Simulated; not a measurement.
According to PBE (plane waves, PAW), ScPdN₂ in the trigonal phase (R-3m; Sc on 3b, Pd on 3a, N on 6c) relaxes to a = 3.285 Å, c = 17.833 Å. Sc has 6 nearest neighbours from 2.18 Å (octahedral); Pd has 2 nearest neighbours from 1.90 Å (linear). Its formation energy from the elements is -0.12 eV/atom, with no fitted shifts.

Electronic character: metallic (no gap).

An equation-of-state fit gives a bulk modulus of 114 GPa.

The start of the workflow was typed in or built on a structure type; neither database checked (COD, Materials Project) lists it. Whether it is the stable phase at ambient conditions was not checked. The cell was relaxed with PBE under the symmetry of its start; whether a distortion lowers the energy is not shown. No spin polarisation was allowed. With an odd number of electrons in the cell and no spin polarisation, the count alone makes it a metal. The references are the lowest solids computed at this level, not always the standard phases (solids in place of the gases). Scalar-relativistic: spin–orbit coupling is off unless named, which matters more the heavier the elements.

Potentials: the earlier of the program's two PAW sets.
